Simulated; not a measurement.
Given:

CeO$_{2}$:
```cif
data_CeO2
_chemical_formula_sum 'Ce1 O2'
_space_group_name_H-M_alt 'P 1'
_space_group_IT_number 1
_cell_length_a 3.81701
_cell_length_b 3.81701
_cell_length_c 3.81701
_cell_angle_alpha 60.000
_cell_angle_beta 60.000
_cell_angle_gamma 60.000
loop_
_space_group_symop_operation_xyz
  'x, y, z'
loop_
_atom_site_label
_atom_site_type_symbol
_atom_site_fract_x
_atom_site_fract_y
_atom_site_fract_z
_atom_site_occupancy
Ce1 Ce 0.00000 0.00000 0.00000 1
O1 O 0.25000 0.25000 0.25000 1
O2 O 0.75000 0.75000 0.75000 1
```

This is the PBEsol-relaxed structure.

**Question.** All from the unnamed program at the PBEsol level (PAW), unless another level is named. Give the Born charges (a third of the trace).

**Answer.** Ce +5.77, O -2.88 e.

**Question.** Give the electronic dielectric constant ε∞ (DFPT).

**Answer.** 7.77.

**Question.** Predict the static dielectric constant ε0 (ions relaxed, cell fixed).

**Answer.** 28.6.

Space group Fm-3m (fluorite). The PBEsol relaxation kept the symmetry of its start; phonons on a q-mesh show no instability. The run is not spin-polarised. The 4f shell is in the valence. No Hubbard U is applied. Scalar-relativistic: spin–orbit coupling is off unless named, which matters more the heavier the elements.

Potentials: the later of the program's two PAW sets.
